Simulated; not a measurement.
The geometry is COD entry 1539397, unchecked; take it as a test cell. The listed cell was then made from it by scaling, straining or moving an atom.

YIn: DFT, PBEsol, all-electron PAW with datasets made for the crystal, scalar-relativistic. What sets it apart from a plain run of this crystal: zz strain of +1 %.

Command: `dft run input.yaml --threads 1 --pin off --max-ram 3072MiB --backend cpu --events-out ev --progress --plain --runs-dir out` The run took 19 s on 1 thread of Arm Neoverse V1 (shared host), peak memory 0.52 GiB.

```yaml
crystal:
  lattice:
    - [3.81, 0.0, 0.0]
    - [0.0, 3.81, 0.0]
    - [0.0, 0.0, 3.8481]
  atoms:
    - { symbol: "Y", position: [0.5, 0.5, 0.5] }
    - { symbol: In, position: [0.0, 0.0, 0.0] }
kpoints:
  mp_grid: { grid: [10, 10, 10] }
scf:
  occupations: { method: fermi_dirac, width: 0.03 }
hamiltonian:
  xc: pbesol
  pseudopotentials: { kind: all_electron, datasets: crystal }
output:
  forces: true
  stress: true
  eigenvalues: true
  efg: { contact_densities: true }
```

Output (standing set-up lines are left out):

```
Crystal: 2 atoms, lattice volume = 55.859 Å³
Symmetry: 16 space group operations
Space group: P4/mmm (ITA 123), of the structure as read, at distance tolerance 3.8e-5 Å
k-points: 126 of 1000
iter 1 solved again at ethr=1.45e-3 eV; its pass at ethr=1.00e-1 eV (dr2=3.49e-1 eV) is discarded
SCF iter   1: F=—  HF=-252040.457468 eV  |F-HF|=—  |Δ(HF+E_count)|=         —  Δρ=2.11e-2  dr2=3.38e-1  ethr=1.45e-3  ⟨swp⟩=3.0  Hψ=10033  notcnv=0
preconditioner: auto → Kerker (q_TF=auto, 2.370 Å⁻¹)  [metal: Δε(μ)=0.009 eV  Ē_g=15.179 eV  σ=0.030 eV  W_gap=0.07  n_scr=18 (ndim 8)  ℏωp=23.3 eV  f_vac=0.000  D(μ)=1.00/eV (n_scr^D=6)]
SCF iter   2: F=—  HF=-252040.384166 eV  |F-HF|=—  |Δ(HF+E_count)|=   7.33e-2  Δρ=1.34e-2  dr2=1.45e-1  ethr=1.41e-3  ⟨swp⟩=2.0  Hψ=4032  notcnv=0
iter 3 solved again at ethr=2.76e-5 eV; its pass at ethr=6.05e-4 eV (dr2=6.62e-3 eV) is discarded
SCF iter   3: F=—  HF=-252040.336924 eV  |F-HF|=—  |Δ(HF+E_count)|=   4.72e-2  Δρ=3.21e-3  dr2=6.73e-3  ethr=2.76e-5  ⟨swp⟩=2.4  Hψ=9306  notcnv=0  defer=11
SCF iter   4: F=—  HF=-252040.337634 eV  |F-HF|=—  |Δ(HF+E_count)|=   7.10e-4  Δρ=1.65e-3  dr2=1.29e-3  ethr=2.76e-5  ⟨swp⟩=3.1  Hψ=4604  notcnv=0  defer=6
SCF iter   5: F=—  HF=-252040.338279 eV  |F-HF|=—  |Δ(HF+E_count)|=   6.44e-4  Δρ=6.69e-4  dr2=3.44e-4  ethr=5.39e-6  ⟨swp⟩=3.0  Hψ=4481  notcnv=0  defer=4
SCF iter   6: F=—  HF=-252040.338207 eV  |F-HF|=—  |Δ(HF+E_count)|=   7.21e-5  Δρ=1.86e-4  dr2=2.02e-5  ethr=1.43e-6  ⟨swp⟩=3.0  Hψ=4211  notcnv=0  defer=4
SCF iter   7: F=—  HF=-252040.338211 eV  |F-HF|=—  |Δ(HF+E_count)|=   3.84e-6  Δρ=6.63e-5  dr2=2.39e-6  ethr=8.41e-8  ⟨swp⟩=3.0  Hψ=4238  notcnv=0  defer=2
iter 8 closing phase opened: the close's accurate solve read onsite_residual=6.28e-8 eV against 6.25e-8 eV; the close is withheld, and while its budget lasts the loop goes on, solving accurately
SCF iter   8: F=-252040.338211 eV  HF=-252040.338211 eV  |F-HF|=1.25e-8  |Δ(HF+E_count)|=   2.08e-8  Δρ=1.18e-5  dr2=5.76e-8  ethr=9.96e-9  ⟨swp⟩=3.1  Hψ=9605  notcnv=0  defer=2
SCF iter   9: F=—  HF=-252040.338211 eV  |F-HF|=—  |Δ(HF+E_count)|=   2.82e-9  Δρ=1.19e-5  dr2=5.92e-8  ethr=1.00e-12  ⟨swp⟩=2.9  Hψ=2525  notcnv=0
SCF iter  10: F=-252040.338211 eV  HF=-252040.338211 eV  |F-HF|=2.18e-9  |Δ(HF+E_count)|=   1.98e-8  Δρ=2.86e-6  dr2=4.35e-9  ethr=1.00e-12  ⟨swp⟩=4.6  Hψ=5579  notcnv=0
SCF 1 converged in 10 iterations: F = -252040.338211 eV  dr2 = 4.35e-9
  Residual-converged pass: the last iteration was solved by the pass's rule, and is the pass (adopted: true)  max |occ|·‖R‖ = 5.2e-6 eV (tolerance 5.3e-6 eV)  dr2=4.35e-9  dr2_onsite=5.17e-9
  greatest PAW one-centre occupation: 0.991 electrons in one spin orbital (limit 2), on the Y atom at site 0 (counted from 0), in its partial waves of l = 0
SCF converged after 10 iterations
Free energy (F): -252040.338211 eV
Harris-Foulkes:  -252040.338211 eV  (|F-HF|=2.18e-9)
Internal energy: -252040.335148 eV  (E = F + TS)
E sigma→0 (E₀):  -252040.336679 eV
Entropy (-TS):   -0.003063 eV (-1.531 meV/atom)
Past the cutoff: the bands carry plane waves up to 1.75 times it, of which those up to 1.5 times it add -0.000361 eV an atom, each by itself; the spheres take 0.000504 eV an atom off the energy for waves past 1.75 times it
By the cutoff:   a pressure is off by up to 0.007 GPa (1.2 times the spheres' own share and the shells' term, over an atom's volume, and 0.004 GPa: a bound that held against runs at twice the plane waves)
Past the cutoffs: a stress includes 0.0020 GPa for waves and charges beyond them, in addition to the slope of what the spheres take
In the spheres:  the bands' charges fall short by 1.0e-6 e at most (sound up to 1e-3)
Fermi energy:    12.865421 eV
--- Per-component energies (eV) ---
  The terms above E_closure are by the made datasets' own strengths, without shells solved beside the bands.
--- Forces (eV/Å), atoms counted from 1 ---
  atom   1  Y      0.00000000    -0.00000000     0.00000000
  atom   2  In    -0.00000000     0.00000000     0.00000000
  max |Σ_I F_I| component: 2.05e-29 eV/Å
--- Stress (GPa, compression-positive) ---
       -4.880171       0.000000       0.000000
        0.000000      -4.880171       0.000000
        0.000000       0.000000      -5.043190
  P = ⅓ Tr σ = -4.9345 GPa (-49.345 kbar)
--- PAW observables at the nuclei: V_zz in 10²¹ V/m², potentials from the cell's mean, atoms counted from 1 ---
  atom   1  Y  V_zz =    +0.072518   η = 0.0000   by run symmetry: allowed
            electrostatic potential = -5714.027762 V   contact ρ = 443215.040869 e/Å³
  atom   2  In V_zz =    -0.196217   η = 0.0000   by run symmetry: allowed
            electrostatic potential = -7937.828011 V   contact ρ = 1131318.623408 e/Å³
--- Band table (eV; the first three rows and the last of 126) ---
  k-point 0: bands = ["-30.1979", "-10.1430", "-10.1312", "-10.1312", "-1.4954", "-1.4910", "-1.4211", "-1.4211", "-1.4186", "4.9869", "12.5407", "12.5484", "15.5082", "15.6885"]
  k-point 1: bands = ["-30.1970", "-10.1596", "-10.1301", "-10.1301", "-1.4944", "-1.4806", "-1.4228", "-1.4228", "-1.4180", "5.1060", "12.3671", "12.5827", "15.0662", "15.0662"]
  k-point 2: bands = ["-30.1947", "-10.2027", "-10.1271", "-10.1271", "-1.4915", "-1.4535", "-1.4272", "-1.4272", "-1.4165", "5.4548", "11.6576", "12.6768", "14.4087", "14.4087"]
  k-point 125: bands = ["-30.1687", "-10.2727", "-10.2727", "-10.2670", "-1.4698", "-1.4679", "-1.4679", "-1.3155", "-1.3118", "10.1396", "10.4790", "10.4790", "10.4818", "16.2886"]
```
